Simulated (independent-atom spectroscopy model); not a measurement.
X-ray reflectivity of PbS / GaN

Simulated: specular X-ray reflectivity by Parratt recursion with Névot-Croce roughness and Henke factors; no beam divergence or background; θ is the grazing angle of incidence, not 2θ. Photon energy 17479.3 eV; layers from the top.

```
layer  density (g/cm³)  thickness (nm)  roughness of its top (nm)
  PbS             6.74            13.1                       0.28
  GaN             6.15       substrate                       0.85
```

(θ (°), log₁₀ R): (0.080, -0.06), (0.110, -0.09), (0.140, -0.18), (0.170, -0.87), (0.200, -1.24), (0.230, -1.66), (0.260, -2.01), (0.290, -2.18), (0.320, -2.33), (0.350, -2.54), (0.380, -2.77), (0.410, -2.91), (0.440, -3.00), (0.470, -3.12), (0.500, -3.27), (0.530, -3.42), (0.560, -3.52), (0.590, -3.59), (0.620, -3.69), (0.650, -3.80), (0.680, -3.91), (0.710, -4.00), (0.740, -4.07), (0.770, -4.15), (0.800, -4.24), (0.830, -4.33), (0.860, -4.41), (0.890, -4.48), (0.920, -4.55), (0.950, -4.63), (0.980, -4.71), (1.010, -4.78), (1.040, -4.85), (1.070, -4.92), (1.100, -4.99), (1.130, -5.06), (1.160, -5.13), (1.190, -5.20), (1.220, -5.26), (1.250, -5.33)

The reflectivity stays below one half from 0.17° on. Away from its ends the grid shows no minima deeper than 0.02 in log₁₀ R, and log₁₀ R is -5.3 at 1.25°.
